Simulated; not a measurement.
## Fields on a plane of hypothetical Ag (diamond)

```
Ag
1.0
    0.00000     3.10891     3.10891
    3.10891     0.00000     3.10891
    3.10891     3.10891     0.00000
Ag
2
Direct
  0.75000   0.75000   0.75000
  0.50000   0.50000   0.50000
```

The slice is a {100} plane (indices of the conventional cell) through the point (0.750, 0.750, 0.750) (fractional), spanned by u = [100] and v = [0 1 -1] in vectors of this cell: u (4.40 Å) and v (4.40 Å, at 90° to u). It covers one period; positions are fractions (u, v).

Atoms on it: Ag at (0.00, 0.00).

These are PBE (plane waves to 420 eV, PAW, scalar-relativistic) values and carry that method's errors. k mesh 13×13×13. Near the nuclei the fields are pseudised (PAW); where an atom keeps semicore shells as valence, they peak there. Ag was placed on the diamond prototype; in this space group it isn't among the measured cells at hand, so it is a hypothetical phase, unless it forms under other conditions; the measured ambient cells at hand have space group No. 225. Ag was relaxed with its symmetry unable to fall.

```
v \ u   0.00  0.12   0.25  0.38  0.50  0.62   0.75  0.88
-----  -----  ----  -----  ----  ----  ----  -----  ----
0.92       x     x   -0.6   4.2   4.5   4.2   -0.6     x
0.83       x     x    2.2   4.8   5.0   4.8    2.2     x
0.75   <-2.0   0.8    4.2   5.4   5.5   5.4    4.2   0.8
0.67     3.1   3.9    5.2   5.8   5.9   5.8    5.2   4.0
0.58     4.2   4.7    5.5   5.9   6.0   5.9    5.5   4.7
0.50     4.2   4.7    5.5   6.0   6.1   6.0    5.5   4.7
0.42     4.2   4.7    5.5   5.9   6.0   5.9    5.5   4.7
0.33     3.1   3.9    5.2   5.8   5.9   5.8    5.2   4.0
0.25   <-2.0   0.8    4.2   5.4   5.5   5.4    4.2   0.8
0.17       x     x    2.2   4.8   5.0   4.8    2.2     x
0.08       x     x   -0.6   4.2   4.5   4.2   -0.6     x
0.00       x     x  <-2.0   3.9   4.2   3.9  <-2.0     x
```

Values: electrostatic potential energy of an electron, from the cell's mean, in eV. Points within 1 Å of a nucleus are blanked (x), as the pseudised field means little there. Values under -2 eV are set to -2. The zero, the cell's mean, hangs on the PAW cores.

```
|999999887755443333222222222222223333445577889999|
|999988776655443333222222222222223333445566778899|
|888877775544333322222222222222222233334455777788|
|777766555544332222222211111122222222334455556677|
|555555444433332222111111111111112222333344445555|
|444444333333222211111111111111111122223333334444|
|333333332222221111111100000011111111222222333333|
|333333222222111111000000000000001111112222223333|
|222222222211111100000000000000000011111122222222|
|222222222211111100000000000000000011111122222222|
|222222221111110000000000000000000000111111222222|
|222222221111110000000000000000000000111111222222|
|222222221111110000000000000000000000111111222222|
|222222222211111100000000000000000011111122222222|
|222222222211111100000000000000000011111122222222|
|333333222222111111000000000000001111112222223333|
|333333332222221111111100000011111111222222333333|
|444444333333222211111111111111111122223333334444|
|555555444433332222111111111111112222333344445555|
|777766555544332222222211111122222222334455556677|
|888877775544333322222222222222222233334455777788|
|999988776655443333222222222222223333445566778899|
|999999887755443333222222222222223333445577889999|
|999999887755443333222222222222223333445577889999|
```
Scale: ten equal steps from -1.92 (start of '0') to 1.33 (end of '9'), in the order '0123456789'. Values: log₁₀ of the valence density in e/Å³. The map has 24 points along u (two characters each, u = 0 at the left) and 24 along v (v = 0 in the bottom row). The scale is logarithmic, as a density can span decades between atoms and voids.
